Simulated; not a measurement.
TaP$_{4}$Si$_{2}$:
```xyz
7
Lattice="3.5403 0.0000 0.0000 -1.7702 3.0660 0.0000 0.0000 0.0000 45.0000" Properties=species:S:1:pos:R:3 pbc="T T F"
P      0.0000     2.0440    17.7988
Si     1.7702     1.0220    18.7893
P      1.7702     1.0220    21.0262
Ta     0.0000     0.0000    22.5000
P      1.7702     1.0220    23.9738
Si     1.7702     1.0220    26.2107
P      0.0000     2.0440    27.2012
```
Free-standing layer in the xy plane with vacuum along z and no interaction between images.

Relaxed with PBE. Special points in fractions of this cell's reciprocal vectors: Γ (0.000, 0.000, 0.000); M (0.500, 0.000, 0.000); K (0.333, 0.333, 0.000).

Task: List the band energies nearest the Fermi level at these points for DFT-PBE with spin–orbit coupling with PAW potentials.

Result: In eV from the Fermi level; about four levels below and three above (degenerate sets whole), none deeper than 8.9 eV; points with the same levels are listed once.

```csv
k,below,above
Γ,-0.68 -0.68 -0.52 -0.52,0.36 0.36 2.68 2.68
M,-0.59 -0.59 -0.40 -0.40,1.33 1.33 1.44 1.44
K,-1.67 -1.66 -1.57 -1.54,0.83 1.19 1.59 1.59
```

Space group P-6m2 (MA2Z4 (prismatic core, outer Z over the empty site)-type). The layer was typed in or built on a layer type; whether it exists free-standing was not checked. Symmetry was held in the PBE relaxation; whether a distortion lowers the energy is not shown. The workflow began spin-polarised and lost its moments. The bands are those of the non-magnetic state. The cell computed holds one Ta atom, so no antiferromagnetic order was within reach.

Potentials: the later of the program's two PAW sets.
